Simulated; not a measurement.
SnO2:
```cif
data_O4Sn2
_chemical_formula_sum 'Sn2 O4'
_space_group_name_H-M_alt 'P42/mnm'
_space_group_IT_number 136
_space_group_name_Hall '-P 4n 2n'
_cell_length_a 4.82747
_cell_length_b 4.82747
_cell_length_c 3.23816
_cell_angle_alpha 90.000
_cell_angle_beta 90.000
_cell_angle_gamma 90.000
loop_
_atom_site_label
_atom_site_type_symbol
_atom_site_symmetry_multiplicity
_atom_site_Wyckoff_symbol
_atom_site_fract_x
_atom_site_fract_y
_atom_site_fract_z
_atom_site_occupancy
Sn1 Sn 2 a 0.00000 0.00000 0.00000 1
O1 O 4 f 0.30657 0.30657 0.00000 1
```

Relaxed at zero pressure with the unnamed program at the PBE level (PAW).

The volume is raised by 9 % and shape and atoms relax at that volume. What pressure results, and how do the axes share the change?

-11.0 GPa; a 3.9 %, b 3.9 %, c 1.0 %; the energy rises by 43 meV/atom.

The gap sampled on the k-mesh is 0.68 eV before. And after?

0.04 eV.

Give the new structure.


Space group P4₂/mnm (No. 136); a = 5.015 Å, b = 5.015 Å, c = 3.270 Å, α = 90.00°, β = 90.00°, γ = 90.00°

| atom | site | symmetry | x | y | z |
|---|---|---|---|---|---|
| Sn | 2a | m.mm | 0.0000 | 0.0000 | 0.0000 |
| O | 4f | m.2m | 0.3096 | 0.3096 | 0.0000 |

The phase is kept; no other phase was compared at this pressure.

Space group P4_2/mnm (rutile). The cell was relaxed with PBE under the symmetry of its start; phonons on a q-mesh show no instability. Scalar-relativistic: spin–orbit coupling is off unless named, which matters more the heavier the elements.

Potentials: the later of the program's two PAW sets.
